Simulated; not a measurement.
A run. Input:

Input:
```yaml
crystal:
  lattice:
    - [0.0, 4.1613164157, 4.6022267731]
    - [2.6058426115, 0.0, 4.6022267731]
    - [2.6058426115, 4.1613164157, 0.0]
  atoms:
    - { symbol: Ga, position: [0.0818879472, 0.4181120528, 0.0818879472] }
    - { symbol: Ga, position: [0.4181120528, 0.0818879472, 0.4181120528] }
    - { symbol: Ga, position: [0.1681120528, 0.8318879472, 0.1681120528] }
    - { symbol: Ga, position: [0.8318879472, 0.1681120528, 0.8318879472] }
    - { symbol: Ti, position: [0.75, 0.75, 0.75] }
    - { symbol: Ti, position: [0.5, 0.5, 0.5] }
kpoints:
  mp_grid: { grid: [10, 10, 10] }
basis: { xc_grid: 2 }
hamiltonian:
  xc: pbe
  pseudopotentials: { paw: { folder: ./paw }, kind: paw }
scf:
  occupations: { method: gaussian, width: 0.1 }
relax:
  f_tol: 0.01
  max_steps: 60
  cell: { stress_tol: 0.015 }
output: { eigenvalues: true }
```

Output (shortened):

```
Pseudopotential: Ga, paw, valence charge 13
Pseudopotential: Ti, paw, valence charge 12
Functional definition: PBE
Crystal: 6 atoms, lattice volume = 99.811 Å³
Basis set: ecut = 420 eV, 1979 PW (Γ), exchange–correlation on 90×72×72 points (8 copies of the dense FFT grid, shifted against one another)
Bands: 46, of which v1, the nominal top of the filled ones, is band 38 counted from 1 (37 counted from 0)
Symmetry: 8 space group operations
Space group: Fddd (ITA 70), of the structure as read, at distance tolerance 4.6e-5 Å
k-points: 171 of 1000
SCF 1 converged in 9 iterations: F = -20132.782470 eV  dr2 = 1.35e-8
relax step   1: F+E_penalty+E_count = -20132.78247035 eV  Δ(F+E_penalty+E_count) = +0.000e0 eV  max|allowed force component| = 2.510e-5 eV/Å  Δτ_max = 0.0000 Å  P = -0.023 GPa  Ω = 99.811 Å³  (9 SCF iters, dr2 threshold 1.00e-7 eV, accepted)
Crystal: 6 atoms, lattice volume = 99.757 Å³
SCF 2 converged in 6 iterations: F = -20132.782752 eV  dr2 = 4.44e-10
relax step   2: F+E_penalty+E_count = -20132.78275211 eV  Δ(F+E_penalty+E_count) = -2.818e-4 eV  max|allowed force component| = 8.201e-3 eV/Å  Δτ_max = 0.0002 Å  P = +0.007 GPa  Ω = 99.757 Å³  energy of the carried Pulay correction = +1.736e-5 eV  (6 SCF …
Crystal: 6 atoms, lattice volume = 99.632 Å³
Basis set: ecut = 420 eV, 1955 PW (Γ), exchange–correlation on 90×72×72 points (8 copies of the dense FFT grid, shifted against one another)
SCF 3 converged in 6 iterations: F = -20132.783371 eV  dr2 = 4.70e-9
relax step   3: F+E_penalty+E_count = -20132.78337118 eV  Δ(F+E_penalty+E_count) = -6.191e-4 eV  max|allowed force component| = 1.123e-2 eV/Å  Δτ_max = 0.0049 Å  P = +0.057 GPa  Ω = 99.632 Å³  energy of the carried Pulay correction = +5.851e-5 eV  (6 SCF …
Crystal: 6 atoms, lattice volume = 99.606 Å³
Basis set: ecut = 420 eV, 1939 PW (Γ), exchange–correlation on 90×72×72 points (8 copies of the dense FFT grid, shifted against one another)
SCF 4 converged in 6 iterations: F = -20132.783776 eV  dr2 = 9.31e-9
relax step   4: F+E_penalty+E_count = -20132.78377606 eV  Δ(F+E_penalty+E_count) = -4.049e-4 eV  max|allowed force component| = 3.724e-3 eV/Å  Δτ_max = 0.0078 Å  P = -0.003 GPa  Ω = 99.606 Å³  energy of the carried Pulay correction = +6.637e-5 eV  (6 SCF …
Crystal: 6 atoms, lattice volume = 99.566 Å³
SCF 5 converged in 6 iterations: F = -20132.783816 eV  dr2 = 5.94e-10
relax step   5: F+E_penalty+E_count = -20132.78381612 eV  Δ(F+E_penalty+E_count) = -4.005e-5 eV  max|allowed force component| = 1.612e-3 eV/Å  Δτ_max = 0.0019 Å  P = +0.018 GPa  Ω = 99.566 Å³  energy of the carried Pulay correction = +7.990e-5 eV  (6 SCF …
Crystal: 6 atoms, lattice volume = 99.575 Å³
SCF 6 converged in 6 iterations: F = -20132.783818 eV  dr2 = 1.40e-10
relax step   6: F+E_penalty+E_count = -20132.78381767 eV  Δ(F+E_penalty+E_count) = -1.555e-6 eV  max|allowed force component| = 1.648e-4 eV/Å  Δτ_max = 0.0008 Å  P = +0.001 GPa  Ω = 99.575 Å³  energy of the carried Pulay correction = +7.681e-5 eV  (6 SCF …
Crystal: 6 atoms, lattice volume = 99.575 Å³
SCF 7 converged in 6 iterations: F = -20132.783715 eV  dr2 = 1.70e-12
relax step   7: F+E_penalty+E_count = -20132.78371522 eV  Δ(F+E_penalty+E_count) = +1.024e-4 eV  max|allowed force component| = 1.890e-4 eV/Å  Δτ_max = 0.0000 Å  P = +0.001 GPa  Ω = 99.575 Å³  stress off target by 3.01e-3 GPa  SCF on the basis re-selected at …
SCF converged after 6 iterations
Free energy (F): -20132.783715 eV
Harris-Foulkes:  -20132.783715 eV  (|F-HF|=7.28e-12)
Internal energy: -20132.750039 eV  (E = F + TS)
E sigma→0 (E₀):  -20132.766877 eV
Entropy (-TS):   -0.033676 eV (-5.613 meV/atom)
Fermi energy:    12.055309 eV
--- Per-component energies (eV) ---
  E_band       = -354.746954
  E_kinetic    = 1008.274949
  E_local      = -6392.546230  (includes V_loc(G=0)·N_el)
  E_nonlocal   = -258.861464
  E_hartree    = 3878.255375
  E_xc         = -488.501766
  E_vxc        = -518.384325  (∫ρ·V_xc dr)
  E_paw        = -10036.089482  (= ΣΔE_a)
  E_vpaw       = -1949.739582  (= ΣTr[D̂ρ^β])
  E_aug_tail   = -0.000996  (compensation charges beyond the density's cutoff)
  E_ewald      = -7843.280425
  E_smearing   = -0.033676  (= −TS)
  E_closure    = 0.000000  (closes the sum)
  Σ components = -20132.783715   (vs F -20132.783715, Δ=0.00e0)
--- Forces (eV/Å), atoms counted from 1 ---
  atom   1  Ga     0.00000000     0.00018897     0.00000000
  atom   2  Ga     0.00000000    -0.00018897     0.00000000
  atom   3  Ga     0.00000000    -0.00018897     0.00000000
  atom   4  Ga     0.00000000     0.00018897     0.00000000
  atom   5  Ti     0.00000000     0.00000000     0.00000000
  atom   6  Ti     0.00000000     0.00000000     0.00000000
  max |Σ_I F_I| component: 2.17e-19 eV/Å
--- Stress (GPa, compression-positive) ---
       -0.001501       0.000000       0.000000
        0.000000       0.003008       0.000000
        0.000000       0.000000       0.001682
  P = ⅓ Tr σ = 0.0011 GPa (0.011 kbar)
--- Band table (eV; the first three rows and the last of 171) ---
  k-point 0: bands = ["-44.8132", "-44.7993", "-21.1458", "-21.1009", "-21.0901", "-21.0884", "-21.0763", "-20.9994", "-2.5919", "-2.5454", "-2.5375", "-2.5105", "-2.4896", "-2.4436", "-2.4208", "-2.4090", "-2.3697", "-2.3694", "-2.3540", "-2.3479", …
  k-point 1: bands = ["-44.8130", "-44.7995", "-21.1453", "-21.1023", "-21.0933", "-21.0884", "-21.0717", "-21.0004", "-2.5928", "-2.5495", "-2.5390", "-2.4959", "-2.4926", "-2.4490", "-2.4331", "-2.4081", "-2.3765", "-2.3647", "-2.3609", "-2.3495", …
  k-point 2: bands = ["-44.8122", "-44.8002", "-21.1441", "-21.1067", "-21.0977", "-21.0872", "-21.0637", "-21.0032", "-2.5934", "-2.5594", "-2.5246", "-2.5100", "-2.4812", "-2.4580", "-2.4487", "-2.4086", "-2.3852", "-2.3819", "-2.3560", "-2.3465", …
  k-point 170: bands = ["-44.8062", "-44.8062", "-21.1329", "-21.1329", "-21.0800", "-21.0800", "-21.0398", "-21.0398", "-2.5896", "-2.5896", "-2.4786", "-2.4786", "-2.4507", "-2.4507", "-2.4304", "-2.4304", "-2.3663", "-2.3663", "-2.3595", "-2.3595", …
--- Relaxed structure (6 steps of the walk, 6 accepted, 1 SCFs on fresh bases) ---
  F+E_penalty+E_count = -20132.78371522 eV   max|allowed force component| = 1.890e-4 eV/Å   (the final SCF, on the basis selected at the relaxed cell)
  cell:  # Å, volume = 99.5747 Å³
    - [0.0, 4.099242820551452, 4.618615667639939]
    - [2.629683561522842, 0.0, 4.618615667639939]
    - [2.629683561522842, 4.099242820551452, 0.0]
  atoms:
    - { symbol: Ga, position: [0.08375554288452491, 0.4162444571154751, 0.08375554288452502] }
    - { symbol: Ga, position: [0.4162444571154751, 0.08375554288452491, 0.4162444571154752] }
    - { symbol: Ga, position: [0.16624445711547486, 0.8337555428845251, 0.16624445711547509] }
    - { symbol: Ga, position: [0.8337555428845248, 0.1662444571154752, 0.8337555428845249] }
    - { symbol: Ti, position: [0.7500000000000001, 0.7499999999999999, 0.75] }
    - { symbol: Ti, position: [0.5, 0.5, 0.5] }
```

Cost: very roughly 5 core-minutes on shared cores.

The start of the workflow was typed in or built on a structure type; neither database checked (COD, Materials Project) lists it. Its standing as an ambient phase is unchecked. The cell was relaxed with PBE under the symmetry of its start; whether a distortion lowers the energy is not shown. No spin polarisation was allowed. Scalar-relativistic: spin–orbit coupling is off unless named, which matters more the heavier the elements.

Potentials: the earlier of the program's two PAW sets.

The program is a plane-wave DFT code.
